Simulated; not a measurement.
An input:

Input:
```yaml
crystal:
  lattice:
    - [2.8163546635, 1.6260231231, 4.5405426969]
    - [-2.8163546635, 1.6260231231, 4.5405426969]
    - [0.0, -3.2520462462, 4.5405426969]
  atoms:
    - { symbol: La, position: [0.75, 0.75, 0.75] }
    - { symbol: La, position: [0.25, 0.25, 0.25] }
    - { symbol: W, position: [0.0, 0.0, 0.0] }
    - { symbol: W, position: [0.5, 0.5, 0.5] }
    - { symbol: N, position: [0.3003222231, 0.75, 0.1996777769] }
    - { symbol: N, position: [0.6996777769, 0.25, 0.8003222231] }
    - { symbol: N, position: [0.1996777769, 0.3003222231, 0.75] }
    - { symbol: N, position: [0.8003222231, 0.6996777769, 0.25] }
    - { symbol: N, position: [0.75, 0.1996777769, 0.3003222231] }
    - { symbol: N, position: [0.25, 0.8003222231, 0.6996777769] }
kpoints:
  mp_grid: { grid: [9, 9, 9] }
basis: { xc_grid: 2 }
hamiltonian:
  xc: pbesol
  pseudopotentials: { kind: paw }
scf:
  occupations: { method: gaussian, width: 0.05 }
relax:
  f_tol: 0.002
  max_steps: 60
  cell: { stress_tol: 0.015 }
output: { eigenvalues: true }
```

**Question.** How many symmetry operations and irreducible k-points will the run report?

**Answer.** 12 operations, 85 of 729 k-points.

**Question.** With a cutoff of 420 eV, how many plane waves at Γ?

**Answer.** 2427.

It took about 3.0 core-minutes (a rough figure) on shared server cores.

Space group R-3c. The workflow started from a Materials Project entry (that database holds measured and hypothetical structures alike); the Crystallography Open Database copy checked does not list it. Its standing as an ambient phase is unchecked. The cell was relaxed with PBEsol under the symmetry of its start; whether a distortion lowers the energy is not shown. No spin polarisation was allowed. Spin–orbit coupling is left out wherever it is not named.

Potentials: the later of the program's two PAW sets.

The program is a plane-wave DFT code.
